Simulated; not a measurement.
Unnamed-code input:

Unnamed-code input:
```yaml
crystal:
  lattice:
    - [3.7833881611, 0.0, 0.0]
    - [0.0, 3.7833881611, 0.0]
    - [0.0, 0.0, 3.7833881611]
  atoms:  # started spin-polarised (site moments not shown); ended ferromagnetic
    - { symbol: Sr, position: [0.0, 0.0, 0.0] }
    - { symbol: Fe, position: [0.5, 0.5, 0.5] }
    - { symbol: O, position: [0.0, 0.5, 0.5] }
    - { symbol: O, position: [0.5, 0.0, 0.5] }
    - { symbol: O, position: [0.5, 0.5, 0.0] }
kpoints:
  mp_grid: { grid: [11, 11, 11] }
  band_path:
    path:
      - [[0.0, 0.0, 0.0], [0.0, 0.5, 0.0], [0.5, 0.5, 0.0], [0.0, 0.0, 0.0], [0.5, 0.5, 0.5], [0.0, 0.5, 0.0]]  # Γ-X-M-Γ-R-X
      - [[0.5, 0.5, 0.5], [0.5, 0.5, 0.0]]  # R-M
    npoints: 18
basis: { xc_grid: 2 }
hamiltonian:
  xc: pbesol
  pseudopotentials: { kind: paw }
magnetization: { spin_polarized: true }
scf:
  n_extra_bands: 12
  convergence: { dr2_threshold: 0.0000000001 }
  occupations: { method: gaussian, width: 0.05 }
checkpoint: { write: metal.run }
output:
  forces: true
  stress: true
  eigenvalues: true
  cutoff_correction: 700 eV
  dos:
    e_range: [-15.0, 12.0]
    de: 0.05
    nscf_kmesh: { grid: [16, 16, 16] }
    projected: { site_lists: { cell: [Fe, O, Sr] } }
```

Output (shortened):

```
Pseudopotentials: kind: paw
Pseudopotential: Sr, paw, valence charge 10
Pseudopotential: Fe, paw, valence charge 16
Pseudopotential: O, paw, valence charge 6
Functional definition: PBEsol
Crystal: 5 atoms, lattice volume = 54.156 Å³
Basis set: ecut = 420 eV, 1021 PW (Γ), exchange–correlation on 54×54×54 points (8 copies of the dense FFT grid, shifted against one another)
Bands: 34, of which v1, the nominal top of the filled ones, is band 22 counted from 1 (21 counted from 0)
Symmetry: 48 space group operations
Space group: Pm-3m (ITA 221), of the structure as read, at distance tolerance 3.8e-5 Å
k-points: 56 of 1331
PAW frozen core: Sr, regenerated for the run's functional, and the local potential with it
PAW frozen core: Fe, regenerated for the run's functional, and the local potential with it
PAW frozen core: O, regenerated for the run's functional, and the local potential with it
Initial density: superposition of atomic densities (chi_scale 0.1, normalization cell, long waves kept (reshape's long-wave potential 0.00 eV rms))
Initial wavefunctions: pseudopotential atomic-orbital guess
Eigensolver: davidson
Functional: x = pbesol(κ = 0.804, μ = 0.12345679012345678), c = pbesol(β = 0.046)
SCF iter   1: F=—  HF=-9623.993910 eV  |F-HF|=—  |Δ(HF+E_count)|=         —  Δρ=6.66e-2 (↑6.66e-2 ↓4.96e-2)  dr2=5.06e0  dr2_m=5.12e-1  M=3.283 μB ∫|m|=3.315 μB  β_m=0.30  ethr=3.10e-3  ⟨swp⟩=6.7  Hψ=18766  notcnv=0  defer=92
Mixer restart at iter 1: flushing history
all-band conjugate gradients solve this SCF's bands
preconditioner: auto → Kerker (q_TF=auto, 2.635 Å⁻¹)
spin=Collinear: Kerker preconditioning applied to the charge; magnetization (m = ρ↑ − ρ↓) channel mixes plain (no charge-response kernel on spin).
SCF iter   2: F=—  HF=-9623.786598 eV  |F-HF|=—  |Δ(HF+E_count)|=   2.07e-1  Δρ=3.83e-2 (↑3.83e-2 ↓3.33e-2)  dr2=1.84e0  dr2_m=2.93e-1  M=3.319 μB ∫|m|=3.357 μB  β_m=0.50  ethr=3.10e-3  ⟨swp⟩=2.7  Hψ=6733  notcnv=0  defer=612
SCF iter   3: F=—  HF=-9625.664706 eV  |F-HF|=—  |Δ(HF+E_count)|=    1.88e0  Δρ=1.49e-2 (↑1.49e-2 ↓1.43e-2)  dr2=2.87e-1  dr2_m=3.96e-2  M=3.354 μB ∫|m|=3.407 μB  β_m=0.75  ethr=3.10e-3  ⟨swp⟩=2.4  Hψ=6184  notcnv=0  defer=611
SCF iter   4: F=—  HF=-9626.445891 eV  |F-HF|=—  |Δ(HF+E_count)|=   7.81e-1  Δρ=1.04e-2 (↑8.43e-3 ↓1.04e-2)  dr2=1.57e-1  dr2_m=9.30e-4  M=3.354 μB ∫|m|=3.418 μB  β_m=0.66  ethr=6.52e-4  ⟨swp⟩=2.2  Hψ=7057  notcnv=0  defer=600
SCF iter   5: F=—  HF=-9626.427574 eV  |F-HF|=—  |Δ(HF+E_count)|=   1.83e-2  Δρ=2.79e-3 (↑2.79e-3 ↓2.61e-3)  dr2=5.84e-3  dr2_m=1.03e-4  M=3.358 μB ∫|m|=3.425 μB  β_m=0.83  ethr=3.58e-4  ⟨swp⟩=3.0  Hψ=7288  notcnv=0  defer=597
SCF iter   6: F=—  HF=-9626.431895 eV  |F-HF|=—  |Δ(HF+E_count)|=   4.32e-3  Δρ=2.17e-3 (↑5.93e-4 ↓2.17e-3)  dr2=2.83e-3  dr2_m=4.27e-4  M=3.357 μB ∫|m|=3.422 μB  β_m=0.92  ethr=1.33e-5  ⟨swp⟩=2.1  Hψ=6137  notcnv=0  defer=589
SCF iter   7: F=—  HF=-9626.432280 eV  |F-HF|=—  |Δ(HF+E_count)|=   3.84e-4  Δρ=5.11e-4 (↑3.25e-4 ↓5.11e-4)  dr2=2.91e-4  dr2_m=2.53e-5  M=3.355 μB ∫|m|=3.420 μB  β_m=0.96  ethr=6.44e-6  ⟨swp⟩=2.1  Hψ=5144  notcnv=0  defer=589
SCF iter   8: F=—  HF=-9626.432347 eV  |F-HF|=—  |Δ(HF+E_count)|=   6.72e-5  Δρ=2.37e-4 (↑1.10e-4 ↓2.37e-4)  dr2=4.15e-5  dr2_m=3.03e-6  M=3.355 μB ∫|m|=3.420 μB  β_m=0.98  ethr=6.62e-7  ⟨swp⟩=2.6  Hψ=6191  notcnv=0  defer=589
SCF iter  15: F=-9626.432564 eV  HF=-9626.432564 eV  |F-HF|=5.46e-12  |Δ(HF+E_count)|=    0.00e0  Δρ=8.85e-8 (↑2.36e-8 ↓8.85e-8)  dr2=6.10e-12  dr2_m=6.05e-13  M=3.355 μB ∫|m|=3.420 μB  ethr=1.00e-12  ⟨swp⟩=10.2  Hψ=18839  notcnv=0
SCF 1 converged in 15 iterations: F = -9626.432564 eV  dr2 = 6.10e-12
NSCF: frozen V_eff on 110 k-points
NSCF: frozen V_eff on 165 k-points
SCF converged after 15 iterations
Magnetization: 3.3549 μB (23.6775 up, 20.3225 down)
Absolute magnetization: 3.4248 μB (∫|ρ↑−ρ↓|, with the PAW one-centre terms)
Spin contamination: 0.0449 ħ² per cell (⟨S²⟩ above its minimum at these occupations)
Per-site moments (μB) at R_I (Å): [(0.01091226435205598, 1.1035445126370689), (2.558677306079311, 0.780323808226875), (0.15326023898054483, 0.780323808226875), (0.15326023898054456, 0.780323808226875), (0.15326023898054447, 0.780323808226875)]
Free energy (F): -9626.432564 eV
Harris-Foulkes:  -9626.432564 eV  (|F-HF|=5.46e-12)
Internal energy: -9626.429612 eV  (E = F + TS)
E sigma→0 (E₀):  -9626.431088 eV
Entropy (-TS):   -0.002952 eV (-0.590 meV/atom)
Estimated correction to a cutoff of 700 eV: -0.024252 eV
Fermi energy:    11.579126 eV
--- Per-component energies (eV) ---
  E_band       = -332.139905
  E_kinetic    = 1116.024282
  E_local      = -4280.895647  (includes V_loc(G=0)·N_el)
  E_nonlocal   = 565.970513
  E_hartree    = 1649.075074
  E_xc         = -508.570189
  E_vxc        = -595.182308  (∫ρ·V_xc dr)
  E_paw        = -4431.113111  (= ΣΔE_a)
  E_vpaw       = -436.215413  (= ΣTr[D̂ρ^β])
  E_aug_tail   = 0.008408  (compensation charges beyond the density's cutoff)
  E_ewald      = -3737.348355
  E_core_change = 0.419413  (= ΣΔE_core)
  E_smearing   = -0.002952  (= −TS)
  E_closure    =  0.000000  (closes the sum)
  Σ components = -9626.432564   (vs F -9626.432564, Δ=0.00e0)
  [band-id]    e_kinetic+e_local+e_nonlocal+2·e_hartree+e_vxc+e_vpaw+e_augmentation_tail = -332.140018   (vs E_band -332.139905, Δ=-1.13e-4)
--- Forces (eV/Å), atoms counted from 1 ---
  atom   1  Sr     0.00000000     0.00000000     0.00000000
  atom   2  Fe     0.00000000     0.00000000     0.00000000
  atom   3  O      0.00000000     0.00000000     0.00000000
  atom   4  O      0.00000000     0.00000000     0.00000000
  atom   5  O      0.00000000     0.00000000     0.00000000
  max |Σ_I F_I| component: 0.0 eV/Å
--- Stress (GPa, compression-positive) ---
       -0.015621       0.000000       0.000000
        0.000000      -0.015621       0.000000
        0.000000       0.000000      -0.015621
  P = ⅓ Tr σ = -0.0156 GPa (-0.156 kbar)
  The stress holds the Pulay correction. Without it, at fixed plane waves, as pw.x and ABINIT print it: P = -0.7886 GPa
  The stress includes an estimate of the error left by incomplete SCF convergence (largest component 0.0000 GPa).
--- Band table (eV; the first three rows and the last of 112) ---
  k-point 0 ↑: bands = ["-78.2904", "-44.4149", "-44.4149", "-44.4149", "-21.2822", "-7.5333", "-5.9280", "-5.9280", "-3.3485", "-3.3485", "-3.3485", "6.6698", "6.6698", "6.6698", "7.8967", "7.8967", "7.8967", "9.3387", "9.3387", "9.3387", "9.4798", "9.4798", "10.1782", "10.1782", "10.1782", "16.4233", "16.4233", "17.7745", "19.2871", "19.2871", "19.2871", "22.6074", "28.4002", "28.4002"]
  k-point 1 ↑: bands = ["-78.2904", "-44.4151", "-44.4149", "-44.4149", "-21.2790", "-7.5289", "-5.9644", "-5.9240", "-3.3415", "-3.3415", "-3.2867", "6.4472", "6.6590", "6.6590", "7.7863", "7.7863", "7.8991", "9.2413", "9.2518", "9.4166", "9.4166", "9.4836", "10.1865", "10.1865", "10.5119", "16.5760", "16.5883", "17.9785", "19.2989", "19.4150", "19.4150", "22.7363", "28.2970", "28.3726"]
  k-point 2 ↑: bands = ["-78.2904", "-44.4156", "-44.4148", "-44.4148", "-21.2703", "-7.5247", "-6.0411", "-5.9132", "-3.3223", "-3.3223", "-3.1336", "5.9316", "6.6326", "6.6326", "7.5338", "7.5338", "7.9057", "8.8541", "9.0399", "9.4870", "9.5507", "9.5507", "10.2415", "10.2415", "11.0869", "17.0097", "17.0271", "18.5467", "19.3314", "19.7636", "19.7636", "23.0960", "27.9564", "28.2938"]
  k-point 55 ↓: bands = ["-75.0175", "-41.2312", "-41.2312", "-41.2312", "-21.1696", "-5.8643", "-5.7867", "-5.7867", "-3.6767", "-3.6767", "-3.6213", "4.3907", "5.9679", "5.9679", "6.9063", "6.9627", "6.9627", "10.9403", "10.9403", "10.9856", "12.8926", "12.9000", "12.9000", "16.0724", "16.0724", "18.3884", "18.4165", "18.4165", "21.2866", "21.2866", "22.2272", "26.1443", "26.2613", "26.2613"]
  band table: 34 of 34 bands, residual norms ≤ 1.0e-3 eV
```

Cost: very roughly 50 core-seconds on shared cores.

The workflow started from a Materials Project entry (that database holds measured and hypothetical structures alike); the Crystallography Open Database copy checked does not list it. Whether it is the stable phase at ambient conditions was not checked. Symmetry was held in the PBEsol relaxation; whether a distortion lowers the energy is not shown. Magnetic state: ferromagnetic, chosen from 4 collinear starts compared on coarse meshes (ties went to the first, and starts can fall back to one state), not a proven ground state. No Hubbard U is applied. The compound may be a true metal, but semilocal functionals without U, or a wrong spin order, can also close a gap. Scalar-relativistic: spin–orbit coupling is off unless named, which matters more the heavier the elements.

Potentials: the later of the program's two PAW sets.

The unnamed code is a plane-wave DFT program.
